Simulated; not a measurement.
## Calculated field gradients at the nuclei for SnO2

The cell is a computed structure from the Materials Project (it need not be an observed phase), whose atoms a relaxation with PBE at fixed cell left in place.

Space group P4_2/mnm (No. 136); a = 4.7648, c = 3.2075 Å.

```csv
site,Wyckoff,site symmetry,x,y,z
Sn,2a,m.mm,0.5000,0.5000,0.5000
O,4f,m.2m,0.1940,0.8060,0.5000
```

One atom of each set is listed.

Computed with an electronic-structure code: DFT, PBE, plane waves and PAW, scalar-relativistic, 420 eV cutoff, Γ-centred 7×7×10 k-points, Fermi–Dirac smearing 0.01 eV.

Conventions: |V_zz| ≥ |V_yy| ≥ |V_xx|, η = (V_xx − V_yy)/V_zz, C_Q = eQV_zz/h.

17O: I = 5/2, Q = -25.58 mb. Quadrupole moments are those of Pyykkö's year-2017 table.

```csv
site,atoms,first shell,V_zz (10²¹ V/m²),η,C_Q (MHz)
Sn,2,6 O at 2.06–2.07 Å,5.50,0.71,–
O,4,3 Sn at 2.06–2.07 Å,-10.81,0.13,6.68
```

At O V_zz stands upright on the plane through its three neighbours (within 1°).

Sn has no stable isotope with a ground-state quadrupole moment in the table, so no C_Q is given.

At this cell the PBE pressure is 7 GPa, so with PBE the cell would grow if it were relaxed. The entry's cell may itself be off. Without spin–orbit coupling (the program notes it for Sn) the gradients can shift by some per cent, and by up to a factor of two, as the program warns.

Time and hardware: the run behind this (6 atoms in its input) took 30 s of wall time on one thread of Arm Neoverse N1, with a peak memory of 0.45 GiB. Command: `dft run input.yaml --threads 1 --pin off --max-ram 3072MiB --backend cpu --events-out ev --progress --plain --runs-dir out`. The host was shared with other jobs. The program was a development build.
